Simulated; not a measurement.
In r²SCAN (plane waves, PAW), GdNi5 in the hexagonal phase (P6/mmm; Gd on 1a, Ni on 3g, Ni on 2c) relaxes to a = 4.863 Å, c = 3.917 Å. Against the elements it lies at -27 kJ/mol of atoms, with no fitted shifts.

Electronic character: metallic (no gap). The magnetic state found is ferromagnetic. The net moment is 0.86 μB per atom.

The workflow started from a Materials Project entry (that database holds measured and hypothetical structures alike); the Crystallography Open Database files this formula in space group No. 191, but the cells were not matched. Its standing as an ambient phase is unchecked. The cell was relaxed with r²SCAN under the symmetry of its start; its stability against distortions is not shown here. Magnetic state: ferromagnetic, chosen from 4 collinear starts compared on coarse meshes (ties went to the first, and starts can fall back to one state), not a proven ground state. The 4f shell is in the valence, and the state reached may lie above the lowest one. Other orbital occupations within this spin state were not tried. No Hubbard U is applied. Axis ratios of metals converge slowly with the k-mesh, so a and c are less sure than the volume. The references are the lowest solids computed at this level, not always the standard phases. Spin–orbit coupling is left out wherever it is not named.

Potentials: the later of the program's two PAW sets.
